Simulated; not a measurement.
An elastic tensor (GPa, Voigt order, standard axes) from LDA in a plane-wave PAW code:

```
 200  45.1  45.1   0.0   0.0   0.0
45.1   200  45.1   0.0   0.0   0.0
45.1  45.1   200   0.0   0.0   0.0
 0.0   0.0   0.0  80.5   0.0   0.0
 0.0   0.0   0.0   0.0  80.5   0.0
 0.0   0.0   0.0   0.0   0.0  80.5
```

Problem. Which compound is it?
(A) AlRu, CsCl type
(B) AlN, rock salt
(C) ScAl3, Cu3Au type
(D) AlN, zinc blende

Solution. C, ScAl3, Cu3Au type

Space group Pm-3m (Cu3Au type). The LDA relaxation kept the symmetry of its start. No spin polarisation was allowed. As this level gives no gap, shear constants depend on the k-mesh and smearing (Fermi–Dirac, 0.1 eV here).

Potentials: the earlier of the program's two PAW sets. The files were generated under PBE; for other functionals the program regenerates the frozen cores, and for LDA and PBEsol the local potential too.
